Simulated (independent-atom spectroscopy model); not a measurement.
## Microprobe k-ratios of SrMg₂

Material: SrMg₂, density 2.379 g/cm³ (from a cell in the Crystallography Open Database). k-ratios are calculated against notional pure-element standards by Monte Carlo with 8000 tracks; absorption is included, secondary fluorescence is not, and H to Be give no line.

Beam 15 keV at normal incidence, take-off angle 40°.

```
 line  mass share (%)  k-ratio  k / mass fraction  escaping fraction  mean depth (nm)
Sr Lα            64.3    0.510               0.79               0.70              730
Mg Kα            35.7    0.321               0.90               0.68              760
```

Run: 0.60 s of CPU time on 1 thread of Intel(R) Xeon(R) Processor @ 2.60GHz (shared host), peak memory 0.87 GiB. The time includes the standards where they had not yet been cached.
